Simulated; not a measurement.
Formation energy of AgAt (space group F-43m, from a cell of AgI)

Level of theory: DFT, PBE, scalar-relativistic, no spin polarisation; plane waves to 600 eV with PAW datasets, 8×8×8 k-mesh, Gaussian smearing of 0.05 eV; PAW files: the program's generated set soft_2.

The start was a prototype's sites filled with these elements, not a measured cell.

It takes space group F-43m (No. 216, cubic). Conventional cell: a = 6.817 Å, b = 6.817 Å, c = 6.817 Å, α = 90.00°, β = 90.00°, γ = 90.00°. Ag (site symmetry -43m) is surrounded by 4 At at 2.95 Å. At (site symmetry -43m) is surrounded by 4 Ag at 2.95 Å. (Shells end 15 % past the nearest neighbour.)

The elements were computed in their standard states with the same datasets, cutoff and functional (metals past bismuth relaxed, though not below 94.5 % of their measured volumes, the rest of the way estimated from pressure and bulk modulus). The standard states of At and Fr have never been measured, so computed structures stand in. Total energies depend on the potentials used, so only differences within one code and one set of settings carry meaning.

Energy of the relaxed cell (2 atoms, smearing extrapolated to zero): -25345.519 eV. Elements, in eV/atom: Ag -7590.558, At -17754.667.

Problem. What is the formation energy?

Solution. [-25345.519 − (1 × -7590.558 + 1 × -17754.667)] / 2 = -0.15 eV/atom, or -14 kJ per mole of atoms.

The value is for 0 K, without zero-point energy. A negative value shows stability against the elements alone, not against other compounds or structures.

Formal charges Ag⁺, At⁻ balance and leave closed shells on every ion, so a band insulator is expected, and the gap is 0.50 eV.

These numbers lack spin–orbit coupling. The cutoff lies a little under the one recommended for one of the datasets.

Cost: 8 of the runs behind this (PBE single point; inputs of 2 atoms) took 6.5 to 52 s of wall time each (median 7.6 s), on 2 threads of Arm Neoverse N1. Launch command: `dft run input.yaml --threads 2 --pin off --max-ram 3072MiB --backend cpu --events-out ev --progress --plain --runs-dir out`. The hosts were shared, so the times are rough. The program was a development build.
